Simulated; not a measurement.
NiSb (CsCl type) was relaxed and computed twice (plane waves, PAW), once with PBEsol and once with r²SCAN.

|  | run 1 | run 2 |
|---|---|---|
| cell | a = 3.212 Å, b = 3.212 Å, c = 3.212 Å, α = 90.00°, β = 90.00°, γ = 90.00° | a = 3.2345 Å, b = 3.2345 Å, c = 3.2345 Å, α = 90.00°, β = 90.00°, γ = 90.00° |
| ΔH_f (eV/atom) | 0.10 | 0.25 |
| B₀ by P(V) fit (GPa) | 122 | 115 |

Which run used which functional?

Run 1 is PBEsol, run 2 is r²SCAN.

Constructed cells (a structure type filled with these elements, in neither database checked): NiSb, CsCl type. Began spin-polarised and lost the moments: NiSb, CsCl type with PBEsol; NiSb, CsCl type with r²SCAN. All cells were relaxed under the symmetry of their starts (and spin orders); stability against distortions was not tested throughout. Spin–orbit coupling is left out wherever it is not named.

Potentials: the earlier of the program's two PAW sets. The files were generated under PBE; for other functionals the program regenerates the frozen cores, and for LDA and PBEsol the local potential too.

The program is a plane-wave DFT code.

Formation energies count from the lowest solids of the elements computed at the same level, not from gases.
